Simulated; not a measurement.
PbS (rock salt)

```yaml
crystal:
  lattice:
    - [0.00000, 6.00918, 6.00918]
    - [3.00459, 3.00459, 6.00918]
    - [3.00459, 3.00459, 0.00000]
  atoms:
    - { symbol: Pb, position: [0.00000, 0.00000, 0.00000] }
    - { symbol: Pb, position: [0.50000, 0.00000, 0.00000] }
    - { symbol: S, position: [0.00000, 0.50000, 0.50000] }
    - { symbol: S, position: [0.50000, 0.50000, 0.50000] }
```

A phonon eigenvector at X = (0.5, 0.5, 0.0) is frozen into this cell: atom i moves by Q times the vector below, so Q is the largest atomic displacement, in Å. The cell is held. It is one choice among 2 degenerate patterns. (q is in reciprocal vectors of the primitive cell; the cell shown is doubled to hold the pattern.)

```
atom      x       y      z
----  -----  ------  -----
Pb1   0.000   1.000  0.000
Pb2   0.000  -1.000  0.000
S3    0.000   0.088  0.000
S4    0.000  -0.088  0.000
```

Calculation: PBE (plane waves to 420 eV, PAW, scalar-relativistic). k mesh 10×10×10 (Γ-centred), Fermi-Dirac smearing 0.05 eV. E stands for the smeared free energy. PbS was relaxed with its symmetry unable to fall. Spin-orbit coupling is left out, though Pb is heavy. The relaxation of PbS began in P3_121 and ended in this group. The zero of ΔE is the undisplaced structure.

The scan covers Q from -0.100 to 0.100 Å in 13 points.

Problem. Which space group does the distorted structure have?

Solution. Cmcm (No. 63), lowered from Fm-3m.

Problem. Is this a single well or a double well?

Solution. A single well with its minimum at or next to zero displacement.

Problem. What is the energy change at Q = 0.100 Å?

Solution. 10.8 meV/cell.

Problem. What harmonic wavenumber does the curvature at Q = 0 give?

Solution. 36 cm⁻¹.

(For displaced atoms, the force is minus the slope of the energy, and its curvature is a force constant, which sets phonon frequencies.)
